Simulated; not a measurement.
HfO2 (rutile)

```yaml
crystal:
  lattice:
    - [4.78891, 0.00000, 0.00000]
    - [0.00000, 4.78891, 0.00000]
    - [0.00000, 0.00000, 3.18580]
  atoms:
    - { symbol: Hf, position: [0.00000, 0.00000, 0.00000] }
    - { symbol: Hf, position: [0.50000, 0.50000, 0.50000] }
    - { symbol: O, position: [0.19511, 0.80489, 0.50000] }
    - { symbol: O, position: [0.80489, 0.19511, 0.50000] }
    - { symbol: O, position: [0.69511, 0.69511, 0.00000] }
    - { symbol: O, position: [0.30489, 0.30489, 0.00000] }
```

The atoms are displaced by Q × the pattern below (from a DFPT mode at Γ, largest move 1; Q in Å), at fixed cell. It is one choice among 2 degenerate patterns.

```json
[
 {"atom": "O3", "x": "0.000", "y": "0.000", "z": "0.034"},
 {"atom": "O4", "x": "0.000", "y": "0.000", "z": "-0.034"},
 {"atom": "O5", "x": "0.000", "y": "0.000", "z": "-1.000"},
 {"atom": "O6", "x": "0.000", "y": "0.000", "z": "1.000"}
]
```

Atoms not listed stay in place.

Level of theory: LDA (plane waves to 420 eV, PAW, scalar-relativistic). k mesh 7×7×10 (Γ-centred), Fermi-Dirac smearing 0.05 eV. The energy includes the smearing's −TS. HfO2 is run without spin polarisation. HfO2 was relaxed with its symmetry unable to fall. Spin-orbit coupling is left out, though Hf is heavy. This structure of HfO2 comes from the Materials Project and wasn't matched to a measured cell, so whether it has been observed is unchecked; the stable phase at ambient conditions is monoclinic (space group No. 14). ΔE is measured from the undisplaced structure.

```
Q (Å)    ΔE (meV/cell)
-------  -------------
-0.2800       withheld
-0.2333            827
-0.1867            521
-0.1400            289
-0.0933            127
-0.0467             32
0.0000               0
0.0467              32
0.0933             127
0.1400             289
0.1867             521
0.2333             827
0.2800        withheld
```

Problem. Fit an even polynomial form (powers 2, 4) to the given rows and predict ΔE at Q = 0.2800.

Solution. Least squares on the 11 given rows: ΔE = (14500)·Q² + (12820)·Q⁴, in meV/cell with Q in Å; root-mean-square residual 0.2 meV/cell. At 0.2800 the fit gives 1216 meV/cell; the calculation gives 1214 meV/cell, so the extrapolation is off by 2 (+0.2 %). The quadratic term alone would give 1137 meV/cell.

(For displaced atoms, the force is minus the slope of the energy, and its curvature is a force constant, which sets phonon frequencies.)
